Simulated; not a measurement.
The calculation used DFT PBE, scalar-relativistic, plane waves, PAW. Settings: cutoff 420 eV, Γ-centred meshes spaced at most about 0.3 Å⁻¹, and about 0.25 Å⁻¹ or finer for metals (2π included), Gaussian smearing. Spin is collinear in cells that carry moments; the others ran without spin or lost their moments.

Each guess is relaxed in cell and atoms at zero pressure, on a coarse mesh first where it starts far from rest and then on a converged one. The steps can't lower the symmetry of the start, but it can rise. Energies are static (0 K, no zero-point motion).

Two unrelaxed guesses for KNbTe₂:

A.

```cif
data_structure
_symmetry_space_group_name_H-M 'Pmm2'
_symmetry_Int_Tables_number 25
_cell_length_a 3.3464
_cell_length_b 10.7363
_cell_length_c 3.3464
_cell_angle_alpha 90.000
_cell_angle_beta 90.000
_cell_angle_gamma 90.000
_cell_volume 120.23
loop_
_atom_site_label
_atom_site_type_symbol
_atom_site_symmetry_multiplicity
_atom_site_Wyckoff_symbol
_atom_site_fract_x
_atom_site_fract_y
_atom_site_fract_z
_atom_site_occupancy
K1 K 1 d 0.50000 0.50000 0.75000 1
Nb1 Nb 1 a 0.00000 0.00000 0.00000 1
Te1 Te 2 g 0.00000 0.26929 0.00000 1
```

B.

```cif
data_structure
_symmetry_space_group_name_H-M 'P4/mmm'
_symmetry_Int_Tables_number 123
_cell_length_a 3.3464
_cell_length_b 3.3464
_cell_length_c 11.9904
_cell_angle_alpha 90.000
_cell_angle_beta 90.000
_cell_angle_gamma 90.000
_cell_volume 134.27
loop_
_atom_site_label
_atom_site_type_symbol
_atom_site_symmetry_multiplicity
_atom_site_Wyckoff_symbol
_atom_site_fract_x
_atom_site_fract_y
_atom_site_fract_z
_atom_site_occupancy
K1 K 1 b 0.00000 0.00000 0.50000 1
Nb1 Nb 1 a 0.00000 0.00000 0.00000 1
Te1 Te 2 g 0.00000 0.00000 0.24113 1
```

Task: Which guess leads to the lower structure, and by how much?

Result: A ends lower, by 0.64 eV/atom. A: Pmm2 at 30.1 Å³/atom → Pmmm at 32.8 Å³/atom; B: P4/mmm at 33.6 Å³/atom → P4/mmm at 30.9 Å³/atom. Counting Te atoms around K and Nb (those within 1.25 times the shortest such distance or 1.15 times the sum of covalent radii, 1.27 where that leaves under three), the end of A has K 8, Nb 4 and the end of B has K 2, Nb 2. End of A. Conventional cell: a = 3.888 Å, b = 3.967 Å, c = 8.494 Å. Around K lie 8 Te at 3.59 Å, 4 K at 3.89–3.97 Å and 4 Nb at 4.69 Å; around Nb lie 4 Te at 2.77 Å, 4 Nb at 3.89–3.97 Å and 4 K at 4.69 Å; Te has 2 Nb at 2.77 Å and 4 K at 3.59 Å. End of B. Conventional cell: a = 3.168 Å, c = 12.314 Å. Around K lie 4 K at 3.17 Å and 2 Te at 3.36 Å; around Nb lie 2 Te at 2.80 Å and 4 Nb at 3.17 Å; around Te lie 1 Nb at 2.80 Å, 4 Te at 3.17 Å and 1 K at 3.36 Å.

Ends held by symmetry can be saddle points. These runs have no spin–orbit coupling, which can matter for Te. The magnetic state reached may not be the lowest. Some structure types and database cells were kept out of the candidates from the start, so a known form may be missing.
